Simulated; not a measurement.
TiAs₄Ge₂:
```xyz
7
Lattice="3.7923 0.0000 0.0000 -1.8961 3.2842 0.0000 0.0000 0.0000 46.0000" Properties=species:S:1:pos:R:3 pbc="T T F"
As     0.0000     2.1895    18.0258
Ge     1.8961     1.0947    19.1619
As     1.8961     1.0947    21.5916
Ti     0.0000     0.0000    23.0000
As     0.0000     2.1895    24.4084
Ge     0.0000     2.1895    26.8381
As     1.8961     1.0947    27.9742
```
Free-standing layer in the xy plane with vacuum along z and no interaction between images.

In-plane strain on the PBE-relaxed layer, atoms relaxed; DFT-PBE with PAW potentials. Strained cells keep their symmetry and size, so buckling under compression is not allowed; words on stability below refer to the unstrained layer.

```
strain x / y (%)  ΔE (meV/atom)  tension xx (N/m)  tension yy (N/m)  thickness (Å)  work function (eV)
----------------  -------------  ----------------  ----------------  -------------  ------------------
-2 / -2                       …                 …                 …              …                   …
-1 / 0                      0.7             -1.29             -0.37           9.98                4.64
0 / 0                       0.0              0.00              0.00           9.95                4.66
1 / 0                         …                 …                 …              …                   …
2 / 2                       7.1              3.08              3.08           9.84                4.71
```

Q: Some entries are withheld; supply them.

A: 
- 1 / 0, ΔE (meV/atom): 0.7
- 1 / 0, tension xx (N/m): 1.26
- 1 / 0, tension yy (N/m): 0.35
- 1 / 0, thickness (Å): 9.92
- 1 / 0, work function (eV): 4.67
- -2 / -2, ΔE (meV/atom): 7.4
- -2 / -2, tension xx (N/m): -3.46
- -2 / -2, tension yy (N/m): -3.46
- -2 / -2, thickness (Å): 10.07
- -2 / -2, work function (eV): 4.59

Space group P-3m1 (MA2Z4 (octahedral core, outer Z over the far inner Z)-type). The layer was typed in or built on a layer type; whether it exists free-standing was not checked. The PBE relaxation kept the symmetry of its start; whether a distortion lowers the energy is not shown. The run is not spin-polarised.

Potentials: the later of the program's two PAW sets.
